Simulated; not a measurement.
Here is the system:

Relaxed HfS2 (CdI2 type):

```yaml
crystal:
  lattice:
    - [7.26065, 0.00000, 0.00000]
    - [-1.81516, 3.14395, 0.00000]
    - [0.00000, 0.00000, 5.87901]
  atoms:
    - { symbol: Hf, position: [0.00000, 0.00000, 0.00000] }
    - { symbol: Hf, position: [0.50000, 0.00000, 0.00000] }
    - { symbol: S, position: [0.16667, 0.66667, 0.24460] }
    - { symbol: S, position: [0.66667, 0.66667, 0.24460] }
    - { symbol: S, position: [0.33333, 0.33333, 0.75540] }
    - { symbol: S, position: [0.83333, 0.33333, 0.75540] }
```

In each cell atom 2 (Hf, nearest neighbour S at 2.542 Å; its periodic images, 3.6 Å or more away, move with it) moves by s·(0.000, 0.000, 1.000) (along Cartesian z), the rest being held.

These are r2SCAN+rVV10 (plane waves to 500 eV, PAW, scalar-relativistic) values and carry that method's errors. k mesh 4×8×5 (Γ-centred), Fermi-Dirac smearing 0.05 eV. E stands for the smeared free energy. HfS2 is run without spin polarisation. HfS2 was relaxed with its symmetry unable to fall. Spin-orbit coupling is left out, though Hf is heavy. ΔE is measured from the undisplaced structure.

The scan covers s from -0.250 to 0.250 Å in 11 points.

**Question.** Is this a single well or a double well?

**Answer.** A single well with its minimum at or next to zero displacement.

**Question.** Is the energy the same for equal positive and negative displacements?

**Answer.** Even: the same for both signs. With its periodic images moving along, the atom's site symmetry in this cell is 2/m.

**Question.** What is the force constant k = d²E/ds² of this move at s = 0?

**Answer.** 11.4 eV/Å².

(A displaced cell: forces are minus the slopes of the energy, force constants its curvatures, and phonons follow from these.)
